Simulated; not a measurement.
# Fermi surface of ThAs (Fm-3m)

```yaml
crystal:
  lattice:
    - [0.00000, 2.98600, 2.98600]
    - [2.98600, 0.00000, 2.98600]
    - [2.98600, 2.98600, 0.00000]
  atoms:
    - { symbol: Th, position: [0.00000, 0.00000, 0.00000] }
    - { symbol: As, position: [0.50000, 0.50000, 0.50000] }
```

The conventional cell has a = 5.972 Å, b = 5.972 Å, c = 5.972 Å, α = 90.00°, β = 90.00°, γ = 90.00°. Th (atom 1) has 6 As at 2.99 Å as nearest neighbours. As (atom 2) is surrounded by 6 Th at 2.99 Å.

Level of theory, where no other is named: LDA, all-electron LAPW, with spin-orbit coupling. k mesh 10×10×10, fine mesh 12×12×12, Fermi-Dirac smearing of 0.100 eV, basis error target 1 meV/atom. The lattice is the database's; the atoms were relaxed by PAW.

Levels and slopes are solved on a 12×12×12 mesh, and each state is taken as quadratic over its cell.

What is the density of states at the Fermi level, and which bare Sommerfeld coefficient follows?

N(E_F) = 0.793 states/eV/atom (both spins), so γ = (π²/3) k_B² N(E_F) = 1.87 mJ/(mol-atom K²) without electron-phonon or spin-fluctuation enhancement.

What Drude plasma energy and σ/τ do the band velocities give?

(ħω_p,α)² = (e²/ε₀VN_k) Σ_nkσ (∂E/∂k_α)² δ(E − E_F) gives ħω_p = (5.34, 5.34, 5.34) eV along x, y, z, and σ/τ = ε₀ω_p² = 5.83×10²⁰ Ω⁻¹m⁻¹s⁻¹ along x. Weighted by the density of states, the mean Fermi speed is 0.504×10⁶ m/s; the surface has an area of 12.3 Å⁻² for each spin direction.

Which bands cross the Fermi level, and what do they carry?

```json
{"band": "1", "filled part": "0.50", "N (states/eV/cell)": "0.787", "speed (10⁶ m/s)": "0.507", "5th to 95th percentile": "0.05 to 0.94", "area (Å⁻²)": "12.2", "filling": "partly filled"}
{"band": "2", "filled part": "0.50", "N (states/eV/cell)": "0.787", "speed (10⁶ m/s)": "0.507", "5th to 95th percentile": "0.05 to 0.94", "area (Å⁻²)": "12.2", "filling": "partly filled"}
```

Map the plane k₃ = 0 of the mesh: how many bands lie under the Fermi level at each point, counted from the least on the plane?

k₁ runs to the right and k₂ upwards, each from −½ to ½ with 0 in the middle (the axes needn't be at right angles):
```
222000002222
220000002222
200000022222
000000222222
000002022200
000020002000
000222020000
022222200000
222222000000
222220000002
222220000022
222200000222
```

What does PAW give for the same cell?

N(E_F) = 0.795 states/eV/atom and ħω_p,x = 5.34 eV.

And without spin-orbit coupling?

N(E_F) = 0.812 states/eV/atom and ħω_p,x = 5.34 eV, on a 16×16×16 mesh.

Caveats: these sums move with the mesh, by several per cent and more for small sheets; the frozen-core PAW files of the compared runs were fitted under PBE, their cores solved anew for this functional.

Wall times with 2 atoms in the input: LDA band structure, 2.8 min; LDA band structure with spin-orbit coupling (2 runs), 67 s to 5.1 min each. They ran on one thread of Arm Neoverse V1. Launch command: `dft run input.yaml --threads 1 --pin off --max-ram 3072MiB --backend cpu --events-out ev --progress --plain --runs-dir out`. This isn't a like-for-like benchmark. The hosts were shared with other jobs. The program was a development build.
